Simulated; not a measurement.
Values for one crystal, relaxed and computed with plane-wave PAW r²SCAN; other levels are named.

* **Volume per atom**: 10.61 Å³
* **Electronic character**: metallic (no gap)
* **Bulk modulus (Birch–Murnaghan fit)**: 173 GPa
* **Formation energy from the elements (no fitted shifts)**: 0.25 eV/atom
* **Density of states at the Fermi level**: 0.70 states/eV per atom (mean over ±0.08 eV)
* **Pressure derivative B′**: 3.7

Q: Pick the material that matches.
A) Re2B, P4/nmm (Re on 2a, Re on 2c, B on 2c)
B) ScTi3N, anti-perovskite
C) ReB2, P6/mmm (Re on 1a, B on 2d)
D) Co3NiB, anti-perovskite

A: D, Co3NiB, anti-perovskite

Space group Pm-3m (anti-perovskite). The start of the workflow was typed in or built on a structure type; neither database checked (COD, Materials Project) lists it. Its standing as an ambient phase is unchecked. Symmetry was held in the r²SCAN relaxation; its stability against distortions is not shown here. Magnetic state: ferromagnetic, chosen from 3 collinear starts compared on coarse meshes (ties went to the first, and starts can fall back to one state), not a proven ground state. Its formation energy is positive at this level, so the cell may be metastable or incomplete. Other orbital occupations within this spin state were not tried. The references are the lowest solids computed at this level, not always the standard phases.

Potentials: the earlier of the program's two PAW sets. The files were generated under PBE; for other functionals the program regenerates the frozen cores, and for LDA and PBEsol the local potential too.
